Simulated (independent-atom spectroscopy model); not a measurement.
Model calculation of the refractive index n = 1 − δ + i β from Henke atomic scattering factors, independent atoms; the tables cover 30 eV to 30 keV.

The intended calculation: SrGdFeCoO₆, density 6.721 g/cm³, photon energy 1253.6 eV.

**Question.** This was typed. What does the program do?

```yaml
formula: SrGdFeCoO6
density: -6.721   # g/cm3
photon_energy: 1253.6   # eV
```

**Answer.** It refuses the input: density must be positive. The density has a minus sign. The sound input gives δ = 5.973e-04 and β = 2.756e-04.
